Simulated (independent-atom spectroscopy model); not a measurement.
X-ray reflectivity of WO₃ / BN / WS₂ / SiO₂

Simulated: specular X-ray reflectivity by Parratt recursion with Névot-Croce roughness and Henke factors; no beam divergence or background; θ is the grazing angle of incidence, not 2θ. Photon energy 10000 eV; layers from the top.

```
layer  density (g/cm³)  thickness (nm)  roughness of its top (nm)
  WO₃              6.9            15.8                       0.86
   BN             1.92            9.22                       0.24
  WS₂             7.38            33.3                       0.96
 SiO₂              2.2       substrate                       0.47
```

(θ (°), log₁₀ R): (0.060, -0.01), (0.070, -0.01), (0.080, -0.01), (0.090, -0.02), (0.100, -0.02), (0.110, -0.02), (0.120, -0.02), (0.130, -0.02), (0.140, -0.03), (0.150, -0.03), (0.160, -0.03), (0.170, -0.04), (0.180, -0.04), (0.190, -0.04), (0.200, -0.05), (0.210, -0.06), (0.220, -0.08), (0.230, -0.22), (0.240, -0.14), (0.250, -0.08), (0.260, -0.09), (0.270, -0.11), (0.280, -0.16), (0.290, -0.29), (0.300, -0.50), (0.310, -0.66), (0.320, -1.29), (0.330, -2.40), (0.340, -1.60), (0.350, -1.85), (0.360, -1.53), (0.370, -1.15), (0.380, -1.12), (0.390, -1.38), (0.400, -2.01), (0.410, -1.95), (0.420, -1.61), (0.430, -1.64), (0.440, -2.00), (0.450, -2.25), (0.460, -1.80), (0.470, -1.57), (0.480, -1.58), (0.490, -1.80), (0.500, -2.29), (0.510, -2.96), (0.520, -2.80), (0.530, -2.74), (0.540, -2.96), (0.550, -2.71), (0.560, -2.26), (0.570, -2.04), (0.580, -2.01), (0.590, -2.14), (0.600, -2.34), (0.610, -2.32), (0.620, -2.13), (0.630, -2.02), (0.640, -2.05), (0.650, -2.24)

The reflectivity stays below one half from 0.3° on. Away from its ends the grid shows 8 minima deeper than 0.02 in log₁₀ R, and log₁₀ R is -2.2 at 0.65°.
